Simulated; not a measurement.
hypothetical Ru (diamond)

```yaml
crystal:
  lattice:
    - [0.00000, 2.72728, 2.72728]
    - [2.72728, 0.00000, 2.72728]
    - [2.72728, 2.72728, 0.00000]
  atoms:
    - { symbol: Ru, position: [0.75000, 0.75000, 0.75000] }
    - { symbol: Ru, position: [0.50000, 0.50000, 0.50000] }
```

Tetragonal (Bain) path: ratio = (stretch along [001]) / (stretch normal to [001]), with the cubic cell at 1. The volume and the fractional atomic positions are held.

All values below come from PBE (plane waves to 420 eV, PAW, scalar-relativistic). E is the zero-smearing estimate. Stress and pressure are positive under compression. Meshes differ from point to point; differences under 0.01 eV/atom mean nothing. k meshes: 15×15×15, 16×16×16, 17×17×17. σ∥ − σ⊥ is the stress along the axis minus that across it. Ru is run without spin polarisation. Ru was placed on the diamond prototype; in this space group it isn't among the measured cells at hand, so it is a hypothetical phase, unless it forms under other conditions; the measured ambient cells at hand have space group No. 194. Ru was relaxed with its symmetry unable to fall. The zero of ΔE is the cubic cell at ratio 1.

| c/a of the cube | ΔE (eV/atom) | P (GPa) | σ∥ − σ⊥ (GPa) |
|---|---|---|---|
| 0.660 | 0.16 | -12.9 | 7.2 |
| 0.694 | 0.13 | -10.4 | 7.9 |
| 0.707 | 0.11 | -9.5 | 8.1 |
| 0.729 | 0.09 | -8.1 | 7.9 |
| 0.763 | 0.06 | -6.2 | 6.9 |
| 0.797 | 0.04 | -4.5 | 5.2 |
| 0.831 | 0.02 | -3.1 | 3.8 |
| 0.866 | 0.01 | -1.9 | 2.5 |
| 0.900 | 0.01 | -1.0 | 1.5 |
| 0.934 | 0.00 | -0.4 | 1.1 |
| 0.969 | 0.00 | -0.1 | 0.5 |
| 1.000 | 0.00 | 0.0 | 0.0 |
| 1.003 | 0.00 | 0.0 | 0.0 |
| 1.037 | 0.00 | -0.1 | -0.6 |
| 1.071 | 0.00 | -0.5 | -1.3 |
| 1.106 | 0.01 | -1.0 | -1.8 |
| 1.140 | 0.01 | -1.6 | -2.4 |

(A scan under strain: stresses follow from slopes of the energy per volume, elastic moduli from its curvatures.)
